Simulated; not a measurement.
Al$_{2}$O$_{3}$:
```xyz
10
Lattice="2.3794 1.3737 4.3316 -2.3794 1.3737 4.3316 0.0000 -2.7475 4.3316" Properties=species:S:1:pos:R:3 pbc="T T T"
Al     0.0000     0.0000     4.5731
Al     0.0000     0.0000     1.9244
Al     0.0000     0.0000     8.4218
Al     0.0000     0.0000    11.0705
O     -0.9215     1.3737     7.5804
O     -0.7290    -1.4849     7.5804
O      1.6504     0.1111     7.5804
O      0.9215    -1.3737     5.4145
O      0.7290     1.4849     5.4145
O     -1.6504    -0.1111     5.4145
```

Relaxed with r²SCAN. Special points in fractions of this cell's reciprocal vectors: Γ (0.000, 0.000, 0.000); T (0.500, 0.500, 0.500); H2 (0.766, 0.234, 0.500); H0 (0.500, -0.234, 0.234); L (0.500, 0.000, 0.000); S0 (0.367, -0.367, 0.000); S2 (0.633, 0.000, 0.367); F (0.500, 0.000, 0.500).

List the band energies nearest the valence-band maximum at these points for r²SCAN in a plane-wave PAW code.

In eV from the valence-band maximum; about four levels below and three above (degenerate sets whole), none deeper than 8.9 eV; points with the same levels are listed once.

```
k                          below                    above
--  ----------------------------  -----------------------
Γ   -0.52 -0.52 -0.05 -0.05 0.00         7.14 10.14 11.96
T        -0.39 -0.39 -0.39 -0.39    9.63 9.63 12.19 12.19
H2       -0.87 -0.87 -0.52 -0.52  10.73 10.73 11.14 11.14
L        -0.93 -0.93 -0.29 -0.29  10.43 10.43 10.72 10.72
S0       -0.91 -0.88 -0.58 -0.30        10.54 10.57 10.74
F        -1.05 -0.92 -0.77 -0.27        10.62 10.79 10.90
```

Space group R-3c (corundum). The r²SCAN relaxation kept the symmetry of its start.

Potentials: the later of the program's two PAW sets.
